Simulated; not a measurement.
## Is this TiIn2C2 stable against decomposition?

The calculation used DFT PBE, scalar-relativistic, plane waves, PAW. Settings: cutoff 420 eV, Γ-centred meshes spaced at most about 0.3 Å⁻¹, and about 0.25 Å⁻¹ or finer for metals (2π included), Gaussian smearing. No spin polarisation.

The zero of energy is the elements' standard structures at the same level; no fitted shifts are applied.

Temperature and zero-point effects are left out. The reference form of C is held partly by dispersion forces, which this level lacks.

The competitors are the elements and 10 reference phases of this chemical system (from databases or known types, among them Ti2C, Ti2In5, Ti2InC, Ti3C2, Ti3In, Ti3In4, Ti3InC, Ti8C5), relaxed at the same level; other known phases may be missing.

The candidate was reached from: SrGa2H2 type (P-3m1).

```
CELL_PARAMETERS angstrom
3.33208 0.00000 0.00000
-1.66604 2.88566 0.00000
0.00000 0.00000 7.74422
ATOMIC_POSITIONS crystal
Ti 0.00000 0.00000 0.00000
In 0.33333 0.66667 0.32175
In 0.66667 0.33333 0.67825
C 0.33333 0.66667 0.85202
C 0.66667 0.33333 0.14798
```

Question: Into what would it decompose?

Answer: Its formation energy is 0.446 eV/atom. The lowest competing mixture at this composition is this:

| phase | space group | source | share of atoms | ΔE_f (eV/atom) |
| --- | --- | --- | --- | --- |
| In | - | element | 0.4000 | -0.0017 |
| C | - | element | 0.2000 | -0.0002 |
| TiC | Fm-3m (No. 225) | textbook type | 0.4000 | -0.831 |

The lowest database cells of In (-0.0017) and C (-0.0002) lie slightly below the reference, hence the non-zero entries.

The mixture lies at -0.333 eV/atom, and the candidate lies 0.78 eV/atom above it. The candidate matches no cell in the subsets of the Crystallography Open Database and the Materials Project at hand. A phase this far over the hull is unlikely to be made.
